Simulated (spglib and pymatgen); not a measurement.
```yaml
crystal:
  lattice:
    - [5.83901, 0.00000, 0.00000]
    - [0.00000, 5.83901, 0.00000]
    - [0.00000, 0.00000, 5.83901]
  atoms:
    - { symbol: Cs, position: [0.00000, 0.00000, 0.00000] }
    - { symbol: Sn, position: [0.50000, 0.50000, 0.50000] }
    - { symbol: Br, position: [0.50000, 0.00000, 0.50000] }
    - { symbol: Br, position: [0.00000, 0.50000, 0.50000] }
    - { symbol: Br, position: [0.50000, 0.50000, 0.00000] }
```

Task: Compute the reciprocal basis b1, b2, b3 (a_i·b_j = 2π δ_ij).

Result: rows in 1/Å:
```
1.0761  0.0000  0.0000
0.0000  1.0761  0.0000
0.0000  0.0000  1.0761
```

Zone volume 1.246 Å⁻³.

Task: How many irreducible k-points remain of a Γ-centred 8×8×8 mesh, with time reversal?

Result: 35 of 512.

Task: Which high-symmetry points and path would a band plot use?

Result: One answer among several that fit: the path of Hinuma et al. (seekpath, lattice type cP2): Γ–X, X–M, M–Γ, Γ–R, R–X, R–M.

```json
[
 {"point": "Γ", "k1": "0.0000", "k2": "0.0000", "k3": "0.0000"},
 {"point": "X", "k1": "0.0000", "k2": "0.5000", "k3": "0.0000"},
 {"point": "M", "k1": "0.5000", "k2": "0.5000", "k3": "0.0000"},
 {"point": "R", "k1": "0.5000", "k2": "0.5000", "k3": "0.5000"}
]
```

Coordinates from mp-27214 of the Materials Project (computed, not measured). Worked out with spglib and pymatgen to 0.01 Å.
